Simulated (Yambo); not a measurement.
Yambo run on PbS (space group R3m, No. 160). The wavefunctions are norm-conserving PBE (stringent potentials; Quantum ESPRESSO, 88 Ry, without SOC) ones on a 4×4×4 mesh (14 occupied bands); a = 4.1722 Å, b = 4.1722 Å, c = 4.1722 Å, α = 59.97°, β = 59.97°, γ = 59.97°.

Yambo input:

```
rim_cut
gw0
dyson
el_el_corr
HF_and_locXC
ppa
em1d
RandQpts= 1000000
RandGvec= 1 Ry
EXXRLvcs= 88 Ry
VXCRLvcs= 352 Ry
Chimod= "HARTREE"
% BndsRnXp
 5 | 123 |
%
NGsBlkXp= 15 Ry
% LongDrXp
 1.0 | 1.0 | 1.0 |
%
PPAPntXp= 27.2114 eV
% GbndRnge
 1 | 123 |
%
GTermKind= "BG"
DysSolver= "n"
ExtendOut
% QPkrange
 3 | 3 | 14 | 15 |
%
```

k points by index: 3 = L.

The o-*.qp file then holds:

```
#    K-point    Band    Eo [eV]    E [eV]    E-Eo [eV]    Vxc [eV]    Vnlxc [eV]    Sc|Eo [eV]    Sc|E [eV]    dSc/dw|Eo [eV]    Re(Z)    Im(Z)
#
    3    14    0.000000    -0.440143    -0.440143    -13.93419    -15.08976    0.595627    0.715422    -7.405182    0.786077    -0.001358
    3    15    0.323702    0.136341    -0.187361    -10.11559    -6.860722    -3.486818    -3.442230    -6.478805    0.807693    -0.001304
```
(The two width columns are left out.) Convergence of these settings isn't established.

Geometry relaxed with PBEsol.

This is not the ordinary phase of the substance; no match was found in the copy of COD used, and its stability was not checked.
